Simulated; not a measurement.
Values for one crystal, relaxed and computed with an electronic-structure code at the PBEsol level (PAW); other levels are named.

Volume per atom: 13.82 Å³
Electronic character: no gap, with almost no states at the Fermi level (zero-gap or semimetallic)
Pressure derivative B′: 4.3
Bulk modulus (Birch–Murnaghan fit): 133 GPa
Zone-centre stability: no imaginary mode at Γ
Density of states at the Fermi level: 0.01 states/eV per atom (mean over ±0.08 eV)
Gap with spin–orbit coupling: none (metallic)

Task: Which compound is it?
A. TaN, Pm-3m (Ta on 3c, N on 3d)
B. Mo2N, R-3m (Mo on 6c, N on 3a)
C. ZnInNO, P3m1 (In on 1b, Zn on 1c, O on 1b, N on 1c)
D. GaN, CsCl type

Result: C, ZnInNO, P3m1 (In on 1b, Zn on 1c, O on 1b, N on 1c)

The start of the workflow was typed in or built on a structure type; neither database checked (COD, Materials Project) lists it. Its standing as an ambient phase is unchecked. Symmetry was held in the PBEsol relaxation. Scalar-relativistic: spin–orbit coupling is off unless named, which matters more the heavier the elements.

Potentials: the earlier of the program's two PAW sets. The files were generated under PBE; for other functionals the program regenerates the frozen cores, and for LDA and PBEsol the local potential too.
